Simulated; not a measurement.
## Convex hull of Ca–Sb

These are results of DFT PBE, scalar-relativistic, plane waves, PAW, not measurements. All cells share a 420 eV cutoff and Γ-centred k meshes spaced at most about 0.3 Å⁻¹ (about 0.25 or finer for metals, 2π included). No spin polarisation.

The zero of energy is the elements' standard structures at the same level; no fitted shifts are applied.

All energies are static (0 K, no zero-point motion). For metals, differences of a few meV/atom aren't resolved. These runs have no spin–orbit coupling, which can matter for Sb.

Database cells and invented structures were relaxed alike (other known phases may be missing); the table has the lowest at each composition. Materials Project cells can be hypothetical. The lowest database cell of Sb (-0.002) lies slightly below the reference, and the hull starts from that value.

```csv
phase,lowest structure,reached from,V (Å³/atom),ΔE_f (eV/atom),above hull (eV/atom),gap on mesh (eV)
Ca2Sb,I4/mmm (No. 139),a Materials Project cell,31.8,-0.893,0.000,0.00
Ca5Sb3,P6_3/mcm (No. 193),a cell as deposited in COD,31.2,-0.994,0.000,0.00
Ca11Sb10,I4/mmm (No. 139),a Materials Project cell,30.0,-0.955,0.000,0.00
CaSb,P6/mmm (No. 191),random cell,44.1,-0.170,0.743,0.00
Ca3Sb4,Pm-3m (No. 221),W3N4 type (Pm-3m),35.8,-0.255,0.532,0.00
CaSb2,P2_1/m (No. 11),a Materials Project cell,28.8,-0.619,0.000,0.00
CaSb3,P6/mmm (No. 191),random cell,29.1,-0.290,0.175,0.00
CaSb4,Im-3m (No. 229),CrGa4 type (Im-3m),32.7,-0.013,0.359,0.00
```

On the hull of the phases computed: Ca2Sb, Ca5Sb3, Ca11Sb10, CaSb2. The deepest is Ca5Sb3 at -0.994 eV/atom. 

CaSb3 in this cell would release 175 meV/atom by parting into 25.0 % Sb + 75.0 % CaSb2 (shares of atoms). CaSb4 in this cell would release 0.36 eV/atom by parting into 40.0 % Sb + 60.0 % CaSb2 (shares of atoms). Ca3Sb4 in this cell would release 0.53 eV/atom by parting into 50.0 % CaSb2 + 50.0 % Ca11Sb10 (shares of atoms). Some candidate types were left out of the draw beforehand, so a known form may be missing.
